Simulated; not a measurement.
TaS₂ in space group R3m (No. 160; Ta on 3a, S on 3a, S on 3a) under volume change, plane-wave PAW LDA, shape and atoms relaxed at each volume.

| V (Å³/atom) | E − E(relaxed) (meV/atom) | P (GPa) |
|---|---|---|
| 16.607 | 27.9 | 6.50 |
| 17.154 | 10.8 | 3.62 |
| 17.702 | (withheld) | (withheld) |
| 18.249 | 0.0 | 0.00 |
| 18.797 | 1.8 | -1.02 |
| 19.344 | (withheld) | (withheld) |
| 19.892 | 12.5 | -1.88 |

Problem. Some entries are withheld; supply them.

Solution. 
- 17.702, E − E(relaxed) (meV/atom): 2.3
- 17.702, P (GPa): 1.47
- 19.344, E − E(relaxed) (meV/atom): 6.4
- 19.344, P (GPa): -1.63

Problem. What does a third-order Birch–Murnaghan fit give for V₀, B₀ and B′?

Solution. V₀ = 18.25 Å³/atom, B₀ = 40.7 GPa, B′ = 12.5.

The workflow started from a Materials Project entry (that database holds measured and hypothetical structures alike); the Crystallography Open Database copy checked does not list it. COD files the formula under space group No. 42, 164, 166, 194. Its standing as an ambient phase is unchecked. The cell was relaxed with LDA under the symmetry of its start; its stability against distortions is not shown here. The run is not spin-polarised. A crystal of weakly bound layers computed without a dispersion correction: the cell and the soft elastic constants depend strongly on that. Scalar-relativistic: spin–orbit coupling is off unless named, which matters more the heavier the elements.

Potentials: the earlier of the program's two PAW sets. The files were generated under PBE; for other functionals the program regenerates the frozen cores, and for LDA and PBEsol the local potential too.
